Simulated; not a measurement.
GdScO3 (cubic perovskite, Pm-3m) under volume change, the unnamed program at the PBEsol level (PAW), scaled uniformly.

```json
[
 {"V (Å³/atom)": "11.467", "E − E(relaxed) (meV/atom)": "64.2", "P (GPa)": "19.70", "gap on the k-mesh (eV)": "1.32"},
 {"V (Å³/atom)": "11.845", "E − E(relaxed) (meV/atom)": "27.0", "P (GPa)": "12.06", "gap on the k-mesh (eV)": "1.27"},
 {"V (Å³/atom)": "12.223", "E − E(relaxed) (meV/atom)": "6.4", "P (GPa)": "5.55", "gap on the k-mesh (eV)": "1.22"},
 {"V (Å³/atom)": "12.601", "E − E(relaxed) (meV/atom)": "0.0", "P (GPa)": "0.00", "gap on the k-mesh (eV)": "1.16"},
 {"V (Å³/atom)": "12.979", "E − E(relaxed) (meV/atom)": "5.8", "P (GPa)": "-4.74", "gap on the k-mesh (eV)": "1.11"},
 {"V (Å³/atom)": "13.357", "E − E(relaxed) (meV/atom)": "21.8", "P (GPa)": "-8.78", "gap on the k-mesh (eV)": "1.05"},
 {"V (Å³/atom)": "13.735", "E − E(relaxed) (meV/atom)": "46.7", "P (GPa)": "-12.23", "gap on the k-mesh (eV)": "0.96"}
]
```

Task: What does a third-order Birch–Murnaghan fit give for V₀, B₀ and B′?

Result: V₀ = 12.60 Å³/atom, B₀ = 171 GPa, B′ = 4.3.

Task: How does the gap respond to pressure near equilibrium?

Result: dE_g/d ln V ≈ -2.0 eV, so dE_g/dP = −(dE_g/d ln V)/B₀ ≈ 12 meV/GPa (for the gap sampled on this mesh).

A made-up cell: these elements were put on the sites of a structure type; neither database checked (COD, Materials Project) lists it. COD files the formula under space group No. 62. Whether it is the stable phase at ambient conditions was not checked. The cell was relaxed with PBEsol under the symmetry of its start. At this level the phase is dynamically unstable (imaginary phonons). Magnetic state: ferromagnetic, chosen from 3 collinear starts compared on coarse meshes (ties went to the first, and starts can fall back to one state), not a proven ground state. The 4f shell is in the valence, and the state reached may lie above the lowest one. No Hubbard U is applied. Spin–orbit coupling is left out wherever it is not named.

Potentials: the earlier of the program's two PAW sets. The files were generated under PBE; for other functionals the program regenerates the frozen cores, and for LDA and PBEsol the local potential too.
